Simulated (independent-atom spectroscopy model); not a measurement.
X-ray reflectivity of AlAs / WO₃ / Si

Model calculation of the specular X-ray reflectivity by Parratt recursion with Névot-Croce roughness and Henke factors; no beam divergence or background; θ is the grazing angle of incidence, not 2θ. Photon energy 10000 eV; layers from the top.

```
layer  density (g/cm³)  thickness (nm)  roughness of its top (nm)
 AlAs              3.5            55.7                       0.19
  WO₃             6.12            6.03                       0.72
   Si             2.33       substrate                       0.34
```

(θ (°), log₁₀ R): (0.060, -0.01), (0.070, -0.01), (0.080, -0.01), (0.090, -0.01), (0.100, -0.01), (0.110, -0.01), (0.120, -0.01), (0.130, -0.01), (0.140, -0.02), (0.150, -0.02), (0.160, -0.02), (0.170, -0.03), (0.180, -0.03), (0.190, -0.04), (0.200, -0.08), (0.210, -0.61), (0.220, -0.32), (0.230, -1.02), (0.240, -0.79), (0.250, -0.57), (0.260, -1.07), (0.270, -1.79), (0.280, -0.89), (0.290, -0.87), (0.300, -1.35), (0.310, -2.38), (0.320, -1.30), (0.330, -1.11), (0.340, -1.31), (0.350, -2.08), (0.360, -2.19), (0.370, -1.51), (0.380, -1.41), (0.390, -1.64), (0.400, -2.43), (0.410, -2.60), (0.420, -1.85), (0.430, -1.71), (0.440, -1.88), (0.450, -2.52), (0.460, -3.55), (0.470, -2.30), (0.480, -2.04), (0.490, -2.12), (0.500, -2.56), (0.510, -4.15), (0.520, -2.86), (0.530, -2.42), (0.540, -2.39), (0.550, -2.66)

The reflectivity stays below one half from 0.21° on. Away from its ends the grid shows 8 minima deeper than 0.02 in log₁₀ R, and log₁₀ R is -2.7 at 0.55°.
